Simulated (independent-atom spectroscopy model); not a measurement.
**Sc₅Si₆Pd₄: microprobe k-ratios**

Material: Sc₅Si₆Pd₄, density 5.494 g/cm³ (from a cell in the Crystallography Open Database). Simulated microprobe data: single-scattering Monte Carlo (8000 tracks, Dirac elastic cross sections, Joy-Luo stopping), k-ratios against notional pure-element standards, absorption on the way out, no fluorescence or Coster-Kronig feeding. H to Be give no line.

Beam 25 keV at normal incidence, take-off angle 52.5°.

```
 line  mass share (%)  k-ratio  k / mass fraction  escaping fraction  mean depth (nm)
Sc Kα            27.5    0.215               0.78               0.72              710
Si Kα            20.6    0.149               0.72               0.54              770
Pd Lα            52.0    0.463               0.89               0.75              740
```

Run: 0.97 s of CPU time on 1 thread of Intel(R) Xeon(R) Processor @ 2.60GHz (shared host), peak memory 0.87 GiB. The time includes the standards where they had not yet been cached.
